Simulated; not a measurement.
BaS:
```
CELL_PARAMETERS angstrom
      4.46182     0.00000     0.00000
      0.00000     4.46182     0.00000
      0.00000     0.00000    33.00000
ATOMIC_POSITIONS crystal
  Ba 0.00000 0.50000 0.45267
  S  0.50000 0.00000 0.45344
  S  0.00000 0.50000 0.54656
  Ba 0.50000 0.00000 0.54733
```
The layer is periodic in x and y and isolated along z.

Relaxed with PBE.

Question: Tabulate the total density of states from PBE in a plane-wave PAW code.

Answer: States/eV per cell of 4 atoms, means over 0.25 eV bins, energy of the bin centre from the valence-band maximum.

```
E (eV)  total
------  -----
-7.90    0.00
-7.65    0.00
-7.40    0.00
-7.15    0.00
-6.90    0.00
-6.65    0.00
-6.40    0.00
-6.15    0.00
-5.90    0.00
-5.65    0.00
-5.40    0.00
-5.15    0.00
-4.90    0.00
-4.65    0.00
-4.40    0.00
-4.15    0.00
-3.90    0.00
-3.65    0.00
-3.40    0.00
-3.15    0.00
-2.90    0.00
-2.65    0.00
-2.40    0.00
-2.15    0.00
-1.90    0.00
-1.65    1.10
-1.40    4.18
-1.15    5.13
-0.90    6.12
-0.65   16.86
-0.40   10.56
-0.15    4.03
0.10     0.03
0.35     0.00
0.60     0.00
0.85     0.00
1.10     0.00
1.35     0.00
1.60     0.00
1.85     0.00
2.10     0.00
2.35     0.09
2.60     0.32
2.85     1.41
3.10     2.63
3.35     3.70
3.60     5.41
3.85     4.27
```

Space group P4/nmm (square). The layer was typed in or built on a layer type; whether it exists free-standing was not checked. Symmetry was held in the PBE relaxation; its stability against distortions is not shown here. Scalar-relativistic: spin–orbit coupling is off unless named, which matters more the heavier the elements.

Potentials: the later of the program's two PAW sets.
